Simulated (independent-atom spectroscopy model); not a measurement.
Calculated thin-foil intensities (RBEB ionisation, xraylib yields and rates) for an ideal detector. Only a fixed set of main lines is modelled (Kα, Kβ; from Sc Lℓ, Lη, Lα, Lβ1-4,6,15, Lγ1-3; from Gd Mα and Mβ, which are rough), and Siegbahn partners within 80 eV are merged at their weighted mean. Lines under 0.5 % are left out. Conditions: 200 keV beam, spectrum up to 40 keV.

Task: Every element of the compound shows at least one peak. Which elements are present, and in what ratio?

```
energy (keV)  relative intensity
       0.446                 2.8
       0.454                0.94
       0.511                11.2
       0.518                 3.9
       0.590                0.98
       0.677               100.0
       3.795                 3.0
       4.142                0.99
       4.285                79.6
       4.620                35.5
       4.690                14.1
       4.781                0.67
       4.935                12.1
       4.950                29.8
       5.281                 5.5
       5.427                 3.9
       5.549                 3.2
      30.625                 6.1
      30.973                11.4
      34.964                 3.3
      35.819                0.70
```

In this model the signal per atom, relative to the largest, is 1.00 for the peak at 4.950, 0.560 for the peak at 0.677, 0.891 for the peak at 4.285.

Result: Cs₃VF₆. Assignments: 0.446 V Lℓ, 0.454 V Lη, 0.511 V Lα1,2, 0.518 V Lβ1, 0.590 V Lβ3,4, 0.677 F Kα1,2, 3.795 Cs Lℓ, 4.142 Cs Lη, 4.285 Cs Lα1,2, 4.620 Cs Lβ1, 4.690 Cs Lβ3,4, 4.781 Cs Lβ6, 4.935 Cs Lβ2,15, 4.950 V Kα1,2, 5.281 Cs Lγ1, 5.427 V Kβ1,3, 5.549 Cs Lγ2,3, 30.625 Cs Kα2, 30.973 Cs Kα1, 34.964 Cs Kβ1,3, 35.819 Cs Kβ2. Intensity over signal per atom gives V 29.8/1.00 ≈ 30, F 100.0/0.560 ≈ 180, Cs 79.6/0.891 ≈ 89, in the ratio 1 : 6 : 3.
